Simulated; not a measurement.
Si in space group P6_3/mmc (No. 194; Si on 4f) under volume change, plane-wave PAW LDA, shape and atoms relaxed at each volume.

| V (Å³/atom) | E − E(relaxed) (meV/atom) | P (GPa) | gap on the k-mesh (eV) |
|---|---|---|---|
| 17.913 | [?] | [?] | [?] |
| 18.503 | 23.8 | 6.82 | 0.13 |
| 19.094 | [?] | [?] | [?] |
| 19.684 | 0.0 | 0.00 | 0.27 |
| 20.275 | 5.1 | -2.68 | 0.33 |
| 20.865 | 19.3 | -4.97 | 0.39 |
| 21.456 | 41.3 | -6.92 | 0.44 |

Some entries are withheld; supply them.


- 17.913, E − E(relaxed) (meV/atom): 56.7
- 17.913, P (GPa): 11.12
- 17.913, gap on the k-mesh (eV): 0.05
- 19.094, E − E(relaxed) (meV/atom): 5.7
- 19.094, P (GPa): 3.14
- 19.094, gap on the k-mesh (eV): 0.21

What does a third-order Birch–Murnaghan fit give for V₀, B₀ and B′?

V₀ = 19.69 Å³/atom, B₀ = 96.5 GPa, B′ = 4.2.

The workflow started from a Materials Project entry (that database holds measured and hypothetical structures alike); the Crystallography Open Database copy checked does not list it. It is not the phase usual at ambient conditions (space group No. 227). The cell was relaxed with LDA under the symmetry of its start; its stability against distortions is not shown here.

Potentials: the earlier of the program's two PAW sets. The files were generated under PBE; for other functionals the program regenerates the frozen cores, and for LDA and PBEsol the local potential too.
